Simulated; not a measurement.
Polymorphs of F, each relaxed with plane-wave PAW PBE:

A: simple cubic (Pm-3m)
a = 2.1888 Å, b = 2.1888 Å, c = 2.1888 Å, α = 90.00°, β = 90.00°, γ = 90.00°

```json
[
 {"atom": "F", "site": "1a", "symmetry": "m-3m", "x": "0.0000", "y": "0.0000", "z": "0.0000"}
]
```

B: I4_1/amd
a = 3.9261 Å, b = 3.9261 Å, c = 2.9167 Å, α = 90.00°, β = 90.00°, γ = 90.00°

```json
[
 {"atom": "F", "site": "4a", "symmetry": "-4m2", "x": "0.0000", "y": "0.0000", "z": "0.0000"}
]
```

### Question
Put the candidates in order of energy per atom at 0 K, lowest first, for PBE.

### Answer
A (+0 meV/atom), B (+8 meV/atom)

Constructed cells (a structure type filled with these elements, in neither database checked): A; B. Not the usual ambient phase: A; B. Gas or liquid at ambient conditions: A; B. Both are three-dimensional networks of F atoms, not packings of F₂ molecules, and no starting magnetic moments were set. All cells were relaxed under the symmetry of their starts (and spin orders); stability against distortions was not tested throughout.

Energies hold the estimated change up to a 700 eV cutoff; steps of a few meV lie near the error of the meshes.

Potentials: the later of the program's two PAW sets.
